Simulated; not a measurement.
**Energy ranking of SnF4 structures**

Computed with DFT PBE, scalar-relativistic, plane waves, PAW. All cells share a 420 eV cutoff and Γ-centred k meshes spaced at most about 0.3 Å⁻¹ (about 0.25 or finer for metals, 2π included). No spin polarisation.

Energies over the elements count from the elements' standard structures at the same level (F₂ as a molecule), with no fitted energy shifts. The references include grey tin.

All energies are static (0 K, no zero-point motion). The comparison covers the computed candidates alone. Weakly bound directions are ill-defined at this level, which has no dispersion term (I4/mmm, Pbam, Cmmm, Ccce, I-43m), and this can change margins and order among such cells. Kohn–Sham gaps at this level usually fall short of measured ones. The zero gap of Im-3m may come from the functional, which often closes small gaps.

Invented guesses and database cells were relaxed alike, and ends that match in structure were merged. ΔE counts from the first row. Coordination counts F atoms around Sn (those within 1.25 times the shortest such distance or 1.15 times the sum of covalent radii; a plus sign parts nearer from farther groups). The ends were matched against large subsets of the Crystallography Open Database and the Materials Project, so a missing match doesn't prove that a structure is unreported.

```tsv
#	reached from	type and space group	atoms	Å³/atom	coordination	ΔE (meV/atom)	gap on mesh (eV)	in databases
1	a cell as deposited in COD	I4/mmm (No. 139)	5	15.2	Sn 2+4	0	3.25	COD
2	VF4 type (Pbam)	Pbam (No. 55)	10	16.3	Sn 2+4	45	3.85	no match
3	OsCl4 type (Cmmm)	Cmmm (No. 65)	5	16.5	Sn 2+4	45	3.82	no match
4	Sn4Pt type (Ccce)	Ccce (No. 68)	10	14.3	Sn 4+4	82	3.23	no match
5	SiF4 type (I-43m)	I-43m (No. 217)	5	16.6	Sn 4	120	3.34	no match
6	MnGa4 type (Im-3m)	Im-3m (No. 229)	5	11.9	Sn 8	254	0.00	no match
```

The lowest: Space group I4/mmm (No. 139), tetragonal, a = 4.161 Å, c = 8.762 Å. Around Sn lie 2 F at 1.90 Å and 4 F at 2.08 Å; F on a site of symmetry 4mm is surrounded by 1 Sn at 1.90 Å; F on a site of symmetry mmm is surrounded by 2 Sn at 2.08 Å. Its energy over the elements is −2.354 eV/atom. It is a structure that the Crystallography Open Database (COD) lists.

```xyz
5
Lattice="-2.0803 2.0803 4.3808 2.0803 -2.0803 4.3808 2.0803 2.0803 -4.3808" Properties=species:S:1:pos:R:3 pbc="T T T"
Sn    0.0000    0.0000    0.0000
F     0.0000    0.0000    1.8988
F     0.0000    0.0000    6.8627
F     0.0000    2.0803    0.0000
F     2.0803    0.0000    0.0000
```

The second: Space group Pbam (No. 55), orthorhombic, a = 5.012 Å, b = 9.744 Å, c = 3.336 Å. Around Sn lie 2 F at 1.91 Å and 4 F at 2.10 Å; around F on its first site lies 1 Sn at 1.91 Å; around F on its second site lie 2 Sn at 2.10 Å. Counting F atoms around Sn, the first and the second both have Sn 2+4. Cells relaxed within their symmetry can be saddle points. Some types were kept out of the candidates beforehand, so the set may lack a known form.
